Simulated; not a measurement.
A plane-wave DFT run (scalar-relativistic PAW potentials unless the input names others): input and command.

```yaml
crystal:
  lattice:
    - [6.2214489058, 0.0, 0.0]
    - [-3.1107244529, 5.3879328008, 0.0]
    - [0.0, 0.0, 4.1373168416]
  atoms:
    - { symbol: Ba, position: [0.6666666667, 0.3333333333, 0.8102568659] }
    - { symbol: Ba, position: [0.3333333333, 0.6666666667, 0.1897431341] }
    - { symbol: Mg, position: [0.0, 0.0, 0.5] }
basis:
  ecutwfc: 420
kpoints:
  mp_grid: { grid: [12, 12, 12] }
hamiltonian:
  xc: pbe
scf:
  occupations: { method: gaussian, width: 0.1 }
  mixing: { algorithm: broyden, beta: 0.95, ndim: 1, preconditioner: none }
  max_iter: 75
output:
  forces: true
  eigenvalues: true
  stress: true
```

```bash
dft run input.yaml --threads 1 --pin off --max-ram 2560MiB --backend cpu --events-out ev --progress --plain --runs-dir out
```

Abridged log:
```
Pseudopotentials: kind: paw
Pseudopotential: Ba, paw, valence charge 10, recommended cutoff 420 eV (normal)
Pseudopotential: Mg, paw, valence charge 10, recommended cutoff 420 eV (normal)
Functional definition: PBE
Crystal: 3 atoms, lattice volume = 138.686 Å³
Basis set: ecut = 420 eV, 2725 PW (Γ), exchange–correlation on 90×90×60 points (8 copies of the dense FFT grid, shifted against one another)
Bands: 19, of which v1, the nominal top of the filled ones, is band 15 counted from 1 (14 counted from 0)
Symmetry: 12 space group operations
Space group: P-3m1 (ITA 164), of the structure as read, at distance tolerance 5.2e-5 Å
k-points: 193 of 1728
Initial density: superposition of atomic densities (neutral atoms: chi_scale 0, normalization atom), corrected by the library's trained network
Initial wavefunctions: pseudopotential atomic-orbital guess
Functional: x = pbe(κ = 0.804, μ = 0.21951497), c = pbe(β = 0.06672455)
SCF iter   1: F=—  HF=-13822.680452 eV  |F-HF|=—  |Δ(HF+E_count)|=         —  Δρ=2.58e-3  dr2=4.53e-2  ethr=1.77e-3  ⟨swp⟩=6.4  Hψ=20008  notcnv=0
SCF iter   2: F=—  HF=-13822.695843 eV  |F-HF|=—  |Δ(HF+E_count)|=   1.54e-2  Δρ=3.51e-3  dr2=1.03e-1  ethr=1.51e-4  ⟨swp⟩=3.8  Hψ=9442  notcnv=0  κ⁻¹=1.0e0(r=1)
SCF iter   3: F=—  HF=-13822.669182 eV  |F-HF|=—  |Δ(HF+E_count)|=   2.67e-2  Δρ=4.66e-4  dr2=1.04e-3  ethr=1.51e-4  ⟨swp⟩=3.1  Hψ=6428  notcnv=0  κ⁻¹=1.0e0(r=1)
SCF iter   4: F=—  HF=-13822.668951 eV  |F-HF|=—  |Δ(HF+E_count)|=   2.30e-4  Δρ=1.84e-4  dr2=8.38e-5  ethr=3.45e-6  ⟨swp⟩=2.0  Hψ=6531  notcnv=0  κ⁻¹=1.0e0(r=1)
SCF iter   5: F=—  HF=-13822.668925 eV  |F-HF|=—  |Δ(HF+E_count)|=   2.67e-5  Δρ=9.17e-5  dr2=3.88e-5  ethr=2.79e-7  ⟨swp⟩=2.0  Hψ=6606  notcnv=0  κ⁻¹=1.0e0(r=1)
SCF iter   6: F=—  HF=-13822.668924 eV  |F-HF|=—  |Δ(HF+E_count)|=   9.67e-7  Δρ=7.19e-5  dr2=4.03e-5  ethr=1.29e-7  ⟨swp⟩=2.0  Hψ=5676  notcnv=0  κ⁻¹=1.0e0(r=1)
SCF iter   7: F=—  HF=-13822.668914 eV  |F-HF|=—  |Δ(HF+E_count)|=   9.25e-6  Δρ=4.03e-5  dr2=6.45e-6  ethr=1.29e-7  ⟨swp⟩=3.0  Hψ=6958  notcnv=0  κ⁻¹=1.0e0(r=1)
SCF iter   8: F=—  HF=-13822.668913 eV  |F-HF|=—  |Δ(HF+E_count)|=   1.83e-6  Δρ=2.15e-5  dr2=1.60e-6  ethr=2.15e-8  ⟨swp⟩=2.5  Hψ=7043  notcnv=0  κ⁻¹=1.0e0(r=1)
SCF iter   9: F=—  HF=-13822.668913 eV  |F-HF|=—  |Δ(HF+E_count)|=   4.38e-8  Δρ=1.60e-5  dr2=1.98e-6  ethr=5.33e-9  ⟨swp⟩=2.0  Hψ=5556  notcnv=0  κ⁻¹=1.0e0(r=1)
SCF iter  10: F=—  HF=-13822.668912 eV  |F-HF|=—  |Δ(HF+E_count)|=   3.48e-7  Δρ=1.10e-5  dr2=6.54e-7  ethr=5.33e-9  ⟨swp⟩=2.8  Hψ=6911  notcnv=0  κ⁻¹=1.0e0(r=1)
SCF iter  11: F=—  HF=-13822.668912 eV  |F-HF|=—  |Δ(HF+E_count)|=   1.67e-7  Δρ=6.04e-6  dr2=1.13e-7  ethr=2.18e-9  ⟨swp⟩=2.0  Hψ=5495  notcnv=0  κ⁻¹=1.0e0(r=1)
SCF iter  12: F=—  HF=-13822.668912 eV  |F-HF|=—  |Δ(HF+E_count)|=   1.41e-8  Δρ=4.05e-6  dr2=1.08e-7  ethr=3.33e-10  ⟨swp⟩=5.0  Hψ=15553  notcnv=0  κ⁻¹=1.0e0(r=1)
SCF iter  13: F=-13822.668912 eV  HF=-13822.668912 eV  |F-HF|=5.32e-8  |Δ(HF+E_count)|=   1.20e-8  Δρ=3.11e-6  dr2=6.56e-8  ethr=3.33e-10  ⟨swp⟩=3.0  Hψ=15240  notcnv=0
SCF 1 converged in 13 iterations: F = -13822.668912 eV  dr2 = 6.56e-8
SCF converged after 13 iterations
Stability not checked: this state was not tested for a lower state beside it, because the mixer in use, unlike msr1, does not test its closes by its own steps (another_mixer; see scf.mixing.algorithm and scf.lower_state_search)
Free energy (F): -13822.668912 eV
Harris-Foulkes:  -13822.668912 eV  (|F-HF|=5.32e-8)
Internal energy: -13822.649994 eV  (E = F + TS)
E sigma→0 (E₀):  -13822.659453 eV
Entropy (-TS):   -0.018918 eV (-6.306 meV/atom)
Fermi energy:    6.253485 eV
--- Forces (eV/Å), atoms counted from 1 ---
  atom   1  Ba     0.00000000     0.00000000     0.00134423
  atom   2  Ba     0.00000000     0.00000000    -0.00134423
  atom   3  Mg     0.00000000     0.00000000     0.00000000
--- Stress (GPa, compression-positive) ---
        0.004658       0.000000       0.000000
        0.000000       0.004658       0.000000
        0.000000       0.000000       0.047944
  P = ⅓ Tr σ = 0.0191 GPa (0.191 kbar)
```

One setting here is unusual or wrong in general: mixing far too strong (scf.mixing: not typed → {"algorithm": "broyden", "beta": 0.95, "ndim": 1, "preconditioner": "none"}). For this cell it did little harm to the result: the run converged in 13 SCF iterations with an energy at zero smearing within 0.01 meV/atom of the reference's, pressure 0.02 GPa, largest force 0.001 eV/Å, no gap on the mesh. A reference run on usual settings, whose relaxation ended at this geometry, converged, and the end of its own relaxation has pressure 0.02 GPa, largest force 0.001 eV/Å, no gap on the mesh.

It took 37 s on 1 thread of Arm Neoverse V2, with other jobs on the host, peak memory 0.63 GiB.